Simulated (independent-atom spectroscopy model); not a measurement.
## X-ray reflectivity of ZnO / Si₃N₄ / CeO₂ / AlAs / InP

Calculated: specular X-ray reflectivity by Parratt recursion with Névot-Croce roughness and Henke factors; no beam divergence or background; θ is the grazing angle of incidence, not 2θ. Photon energy 6930.3 eV; layers from the top.

```
layer  density (g/cm³)  thickness (nm)  roughness of its top (nm)
  ZnO             4.78            4.63                       0.24
Si₃N₄             2.84            15.4                       0.47
 CeO₂             6.67            2.06                       0.39
 AlAs             3.75            54.4                       0.26
  InP             4.81       substrate                       0.42
```

(θ (°), log₁₀ R): (0.060, 0.00), (0.070, 0.00), (0.080, -0.01), (0.090, -0.01), (0.100, -0.01), (0.110, -0.01), (0.120, -0.01), (0.130, -0.01), (0.140, -0.01), (0.150, -0.01), (0.160, -0.01), (0.170, -0.01), (0.180, -0.02), (0.190, -0.02), (0.200, -0.02), (0.210, -0.02), (0.220, -0.02), (0.230, -0.02), (0.240, -0.03), (0.250, -0.03), (0.260, -0.04), (0.270, -0.04), (0.280, -0.05), (0.290, -0.07), (0.300, -0.13), (0.310, -0.33), (0.320, -0.54), (0.330, -1.31), (0.340, -0.81), (0.350, -1.60), (0.360, -0.82), (0.370, -0.73), (0.380, -0.92), (0.390, -0.88), (0.400, -0.71), (0.410, -0.69), (0.420, -0.80), (0.430, -0.95), (0.440, -0.97), (0.450, -0.93)

The reflectivity stays below one half from 0.31° on. Away from its ends the grid shows 4 minima deeper than 0.02 in log₁₀ R, and log₁₀ R is -0.9 at 0.45°.
